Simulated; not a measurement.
**BaPtSb-type AcOsGe**

Method: PBEsol, scalar-relativistic; no spin polarisation; PAW, 600 eV, 8×8×8 k-mesh, Gaussian smearing of 0.05 eV. The datasets are the program's generated set soft_2.

```yaml
crystal:
  lattice:
    - [4.25864, 0.00000, 0.00000]
    - [-2.12932, 3.68809, 0.00000]
    - [0.00000, 0.00000, 4.48221]
  atoms:
    - { symbol: Ac, position: [0.00000, 0.00000, 0.00000] }
    - { symbol: Os, position: [0.66667, 0.33333, 0.50000] }
    - { symbol: Ge, position: [0.33333, 0.66667, 0.50000] }
```

The structure was built from a prototype; whether the compound forms in it isn't claimed.

The run above is the reference. The same cell was run again with other input settings; several of them aren't fit for production, so the rows show the settings' effect and aren't properties of the material.

| keys changed | outcome | ΔE (meV/atom) | P (GPa) | gap on the mesh (eV) | cell moment (μB) | largest force component (eV/Å) | SCF iterations | rough core-seconds | new warnings |
| --- | --- | --- | --- | --- | --- | --- | --- | --- | --- |
| none (reference) | converged | 0.0 | 0.0 | metal | – | 0.000 | – | – | – |
| scf.occupations.width: 0.05 → null; scf.occupations.method: "gaussian" → "tetrahedron_uncorrected" | converged | 10.3 | 0.1 | metal | – | 0.000 | 10 | 26 | band table not solved further |
| crystal.symmetry: {"detect": false}; scf.n_extra_bands: 4 | converged | 0.0 | 0.0 | metal | – | 0.000 | 9 | 120 | – |

ΔE is the energy with the smearing extrapolated to zero. It is left out where the change alters the Hamiltonian or the spin treatment. The varied runs start from atomic densities (corrected by the program's trained start where that serves), with the default search for lower states unless a row changes it.

Problem. What happens with these changes: hamiltonian.hubbard: {"sites": [{"species": "Os", "l": "d", "u_eff": 6.0}], "double_counting": "amf"}; basis.xc_grid: 2?

Solution. outcome converged, P (GPa) 0.1, gap on the mesh (eV) metal, largest force component (eV/Å) 0.000, SCF iterations 10, rough core-seconds 30, new warnings filled band counts differ across k points.

1 further run (cut off, refused for memory, with changed atoms or starts, or in doubt) is left out.

Of the reference: For elements this heavy, spin–orbit coupling would shift levels and gaps; it isn't included here. The cell is a metal with an odd number of electrons, and spin polarisation wasn't tried.

Hardware for the timed runs behind this: 4 threads of Arm Neoverse V1. The hosts were shared, and the program was a development build.
